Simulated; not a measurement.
Data:

CeO2 (fluorite, space group No. 225), a = b = c = 5.437 Å, α = β = γ = 90.00°; the cell used has 3 atoms.

This is the r²SCAN-relaxed structure.

Question: All from r²SCAN (plane waves, PAW), unless another level is named. Predict the hole effective mass.

Answer: 1.1, 1.4, 2.0 mₑ (principal values).

Question: And the formation energy from the elements (no fitted shifts)?

Answer: -3690 meV/atom.

Question: Next, the band gap?

Answer: 2.20 eV (indirect).

Question: Give the electron effective mass with spin–orbit coupling.

Answer: 1.7, 11, 11 mₑ (principal values).

Question: What about the smallest direct gap on the standard path?

Answer: 2.30 eV.

Space group Fm-3m (fluorite). Symmetry was held in the r²SCAN relaxation; phonons on a q-mesh show no instability. The workflow began spin-polarised and lost its moments. The relaxation started from an orthorhombic brookite-type cell, which turned into fluorite; the volume moved by -22 % on the way. The 4f shell is in the valence. No Hubbard U is applied. The references are the lowest solids computed at this level, not always the standard phases (solids in place of the gases). Scalar-relativistic: spin–orbit coupling is off unless named, which matters more the heavier the elements.

Potentials: the later of the program's two PAW sets.
